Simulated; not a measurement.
A starting guess for BeAlNO:

```xyz
4
Lattice="2.9695 0.0000 0.0000 -1.4848 2.5717 0.0000 0.0000 0.0000 4.8282" Properties=species:S:1:pos:R:3 pbc="T T T"
Al     0.0000     1.7145     2.4487
Be     1.4848     0.8572     4.8152
O      0.0000     1.7145     0.5243
N      1.4848     0.8572     3.0752
```

**Question.** What pressure and largest force component does plane-wave PAW PBEsol find here?

**Answer.** -5.6 GPa and 0.81 eV/Å.

**Question.** Cell and atoms are relaxed under the start's symmetry. What changes?

**Answer.** The volume shrinks by 2.7 % and the energy changes by -21 meV/atom; space group P3m1. Structure at the end of this first relaxation, on a coarse k-mesh:
```xyz
4
Lattice="2.9843 0.0000 0.0000 -1.4922 2.5845 0.0000 0.0000 0.0000 4.6516" Properties=species:S:1:pos:R:3 pbc="T T T"
Al     0.0000     1.7230     2.3781
Be     1.4922     0.8615     4.6129
O      0.0000     1.7230     0.5257
N      1.4922     0.8615     2.9492
```

The start of the workflow was typed in or built on a structure type; neither database checked (COD, Materials Project) lists it. Its standing as an ambient phase is unchecked. The cell was relaxed with PBEsol under the symmetry of its start; whether a distortion lowers the energy is not shown.

Potentials: the earlier of the program's two PAW sets. The files were generated under PBE; for other functionals the program regenerates the frozen cores, and for LDA and PBEsol the local potential too.
